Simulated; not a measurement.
**Does relaxation matter for the field gradients of BaTiO3 with nitrogen replacing O?**

Start: a supercell of BaTiO3 (cubic perovskite type, Pm-3m) built from a measured structure from the Crystallography Open Database (COD), with all atoms left at the host's positions.

```cif
data_Ba8Ti8NO23
_symmetry_space_group_name_H-M 'P4/mmm'
_symmetry_Int_Tables_number 123
_cell_length_a 8.0120
_cell_length_b 8.0120
_cell_length_c 8.0120
_cell_angle_alpha 90.000
_cell_angle_beta 90.000
_cell_angle_gamma 90.000
loop_
_atom_site_label
_atom_site_type_symbol
_atom_site_symmetry_multiplicity
_atom_site_Wyckoff_symbol
_atom_site_fract_x
_atom_site_fract_y
_atom_site_fract_z
Ba1 Ba 4 j 0.2500 0.2500 0.0000
Ba5 Ba 4 k 0.2500 0.2500 0.5000
Ti9 Ti 2 g 0.0000 0.0000 0.7500
Ti10 Ti 4 i 0.0000 0.5000 0.7500
Ti12 Ti 2 h 0.5000 0.5000 0.7500
N N 1 a 0.0000 0.0000 0.0000
O18 O 2 f 0.0000 0.5000 0.0000
O20 O 1 c 0.5000 0.5000 0.0000
O21 O 1 b 0.0000 0.0000 0.5000
O22 O 2 e 0.0000 0.5000 0.5000
O24 O 1 d 0.5000 0.5000 0.5000
O25 O 8 s 0.2500 0.0000 0.7500
O26 O 8 t 0.2500 0.5000 0.7500
```

One atom of each set is listed.

Method: Kohn–Sham DFT, PBE, plane waves and PAW, scalar-relativistic, collinear spin, 420 eV cutoff, Γ-centred 3×3×3 k-points, Fermi–Dirac smearing 0.01 eV. Start moments as typed (μB): 1 on each N, none on the rest.

The largest force at the start is 0.25 eV/Å. Relaxing the ions at fixed cell moves them by 0.019 Å at most (atom 1, Ba) and 0.008 Å rms.

```csv
site,moved (Å),first shell before,first shell after,V_zz before (10²¹ V/m²),η before
Ba1,0.019,"1 N at 2.83 Å, 11 O at 2.83 Å","11 O at 2.81–2.84 Å, 1 N at 2.85 Å",0.35,0.80
Ba5,0.002,12 O at 2.83 Å,12 O at 2.83 Å,-0.25,0.82
Ti9,0.004,"1 N at 2.00 Å, 5 O at 2.00 Å","5 O at 2.00–2.01 Å, 1 N at 2.01 Å",-3.17,0.00
Ti10,0.001,6 O at 2.00 Å,6 O at 1.99–2.01 Å,-0.083,0.05
Ti12,0.008,6 O at 2.00 Å,6 O at 1.99–2.01 Å,0.037,0.00
N,0.000,"2 Ti at 2.00 Å, angle 180°","2 Ti at 2.01 Å, angle 180°",-5.40,0.00
O18,0.000,"2 Ti at 2.00 Å, angle 180°","2 Ti at 2.00 Å, angle 180°",2.43,0.21
O20,0.000,"2 Ti at 2.00 Å, angle 180°","2 Ti at 2.01 Å, angle 180°",2.42,0.00
O22,0.000,"2 Ti at 2.00 Å, angle 180°","2 Ti at 2.00 Å, angle 180°",2.37,0.30
O24,0.000,"2 Ti at 2.00 Å, angle 180°","2 Ti at 1.99 Å, angle 180°",2.59,0.00
```

Task: What are V_zz and η after the relaxation?

Result: 

```json
{"site": "Ba1", "V_zz after": "0.30", "η after": "0.69", "change of V_zz": "-0.05"}
{"site": "Ba5", "V_zz after": "-0.053", "η after": "0.82", "change of V_zz": "–"}
{"site": "Ti9", "V_zz after": "-3.58", "η after": "0.00", "change of V_zz": "-0.41"}
{"site": "Ti10", "V_zz after": "-0.57", "η after": "0.39", "change of V_zz": "-0.48"}
{"site": "Ti12", "V_zz after": "0.19", "η after": "0.00", "change of V_zz": "+0.15"}
{"site": "N", "V_zz after": "-5.45", "η after": "0.00", "change of V_zz": "-0.05"}
{"site": "O18", "V_zz after": "2.41", "η after": "0.07", "change of V_zz": "-0.02"}
{"site": "O20", "V_zz after": "2.53", "η after": "0.00", "change of V_zz": "+0.11"}
{"site": "O22", "V_zz after": "2.39", "η after": "0.23", "change of V_zz": "+0.02"}
{"site": "O24", "V_zz after": "2.51", "η after": "0.00", "change of V_zz": "-0.08"}
```

The largest change of V_zz along a kept axis is on Ti10, from -0.083 to -0.57. In per cent, |V_zz| changes by +13 on Ti, +1 on N, -3 to +4 on O (all sites that start above 2). On Ba5 the largest principal value lies along another axis in the second run, so the two V_zz can't be compared directly. The table leaves out 3 of the 13 sites, with |V_zz| up to 2.60; their tensors move by 0.08 at most along any direction. The statements above cover all sites.

The defect repeats with the cell of 40 atoms, so it feels its images: sites between two images don't show the values beside a lone defect, and zeros or small values of η there can come from the images' arrangement. O carries a gradient in the pure host already, so the values there aren't the defect's effect alone. This high-symmetry form of BaTiO3 is unstable when cold, to polar off-centring of Ti. The symmetry of the cell holds that distortion back, wholly or in part, and it would change the field gradients, the more the larger the distortion. The defect cell has no gap above 0.1 eV on its mesh, so the values can hang on the smearing and the k-mesh. Without spin–orbit coupling (the program notes it for Ba) the gradients can shift by some per cent, and by up to a factor of two, as the program warns.
Before: The neighbours have not yet relaxed around the defect (largest force 0.25 eV/Å), so a real crystal will differ.
After: The relaxation keeps the site symmetry 4/mmm of the start, so the impurity can't leave its site, and an angle of 180° at it is imposed, not found; a distortion that would localise the partly filled state isn't explored.

Run times: of two timed runs behind this (inputs of 40 atoms), the shorter took 74 s of wall time and the longer 3.1 min, on 4 threads of Arm Neoverse V1. Launch command: `dft run input.yaml --threads 4 --pin off --max-ram 8192MiB --backend cpu --events-out ev --progress --plain --runs-dir out`. The machines were shared with other jobs. The program was a development build.
